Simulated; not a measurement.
# MoN₃: computed property card

MoN₃:
```cif
data_MoN3
_chemical_formula_sum 'Mo1 N3'
_space_group_name_H-M_alt 'P 1'
_space_group_IT_number 1
_cell_length_a 3.94325
_cell_length_b 3.94325
_cell_length_c 3.94325
_cell_angle_alpha 90.000
_cell_angle_beta 90.000
_cell_angle_gamma 90.000
loop_
_space_group_symop_operation_xyz
  'x, y, z'
loop_
_atom_site_label
_atom_site_type_symbol
_atom_site_fract_x
_atom_site_fract_y
_atom_site_fract_z
_atom_site_occupancy
Mo1 Mo 0.00000 0.00000 0.00000 1
N1 N 0.00000 0.50000 0.00000 1
N2 N 0.50000 0.00000 0.00000 1
N3 N 0.00000 0.00000 0.50000 1
```
The run is spin-polarised; directions of the spins, atom by atom: ↓ ↑ ↑ ↑.

Space group Pm-3m (No. 221), ReO3 type; conventional cell a = b = c = 3.943 Å, α = β = γ = 90.00°.

Method: the unnamed program at the PBEsol level (PAW). Structure relaxed to zero pressure with the same functional. Other levels are named where they apply.

Cell and energy:

- Volume per atom: 15.33 Å³
- Density: 3.74 g/cm³
- Formation energy from the elements (no fitted shifts): 1.16 eV/atom

Electronic structure:

* **Electronic character**: metallic (no gap)
* **Density of states at the Fermi level**: 0.59 states/eV per atom (mean over ±0.08 eV)

Magnetism:

- Magnetic order = ferrimagnetic
- Net moment = 0.61 μB per atom

Mechanics:

* **Mechanical stability**: stable (all eigenvalues of C positive)
* **Hill bulk and shear moduli**: 143 and 53.6 GPa
* **Young's modulus**: 143 GPa
* **Poisson's ratio**: 0.33
* **Debye temperature from the elastic constants**: 509 K

The start of the workflow was typed in or built on a structure type; neither database checked (COD, Materials Project) lists it. Whether it is the stable phase at ambient conditions was not checked. The cell was relaxed with PBEsol under the symmetry of its start, which this spin order keeps; its stability against distortions is not shown here. Magnetic state: ferrimagnetic, chosen from 5 collinear starts compared on coarse meshes (ties went to the first, and starts can fall back to one state), not a proven ground state. Its formation energy is positive at this level, so the cell may be metastable or incomplete. No Hubbard U is applied. As this level gives no gap, shear constants depend on the k-mesh and smearing (Fermi–Dirac, 0.1 eV here). On the denser mesh and wider smearing of the elastic run this cell carries a stress of 1.0 GPa. The references are the lowest solids computed at this level, not always the standard phases (solids in place of the gases). Scalar-relativistic: spin–orbit coupling is off unless named, which matters more the heavier the elements.

Potentials: the earlier of the program's two PAW sets. The files were generated under PBE; for other functionals the program regenerates the frozen cores, and for LDA and PBEsol the local potential too.
